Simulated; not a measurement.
Starting cell, SnS (rock salt):

```
CELL_PARAMETERS angstrom
      0.00000     5.74377     5.74377
      2.87189     2.87189     5.74377
      2.87189     2.87189     0.00000
ATOMIC_POSITIONS crystal
  Sn 0.00000 0.50000 0.50000
  Sn 0.50000 0.50000 0.50000
  S  0.00000 0.00000 0.00000
  S  0.50000 0.00000 0.00000
```

A phonon eigenvector at X = (0.5, 0.5, 0.0) is frozen into this cell: atom i moves by Q times the vector below, so Q is the largest atomic displacement, in Å. The cell is held. (q is in reciprocal vectors of the primitive cell; the cell shown is doubled to hold the pattern.)

| atom | x | y | z |
|---|---|---|---|
| Sn1 | 0.000 | 0.000 | -0.661 |
| Sn2 | 0.000 | 0.000 | 0.661 |
| S3 | 0.000 | 0.000 | -1.000 |
| S4 | 0.000 | 0.000 | 1.000 |

The numbers are results of PBEsol (plane waves to 420 eV, PAW, scalar-relativistic), not measurements. k mesh 14×14×14 (Γ-centred), Fermi-Dirac smearing 0.05 eV. Energies are smeared free energies. SnS was relaxed with its symmetry unable to fall. The relaxation of SnS began in P3_121 and ended in this group. This is one of several known forms of SnS; the measured ambient cells at hand have space group No. 62. ΔE is measured from the undisplaced structure.

| Q (Å) | ΔE (meV/cell) |
|---|---|
| -0.180 | 97.9 |
| -0.150 | 68.4 |
| -0.120 | 43.9 |
| -0.090 | 24.6 |
| -0.060 | withheld |
| -0.030 | 2.7 |
| 0.000 | 0.0 |
| 0.030 | 2.7 |
| 0.060 | withheld |
| 0.090 | 24.6 |
| 0.120 | 43.9 |
| 0.150 | 68.4 |
| 0.180 | 97.9 |

**Question.** Fit an even polynomial form (powers 2, 4) to the given rows and predict ΔE at Q = 0.060.

**Answer.** Least squares on the 11 given rows: ΔE = (3065)·Q² + (-1300)·Q⁴, in meV/cell with Q in Å; root-mean-square residual 0.08 meV/cell. At 0.060 the fit gives 11.0 meV/cell; the calculation gives 10.8 meV/cell, so the interpolation is off by 0.2 (+1.9 %). The quadratic term alone would give 11.0 meV/cell.

(For displaced atoms, the force is minus the slope of the energy, and its curvature is a force constant, which sets phonon frequencies.)
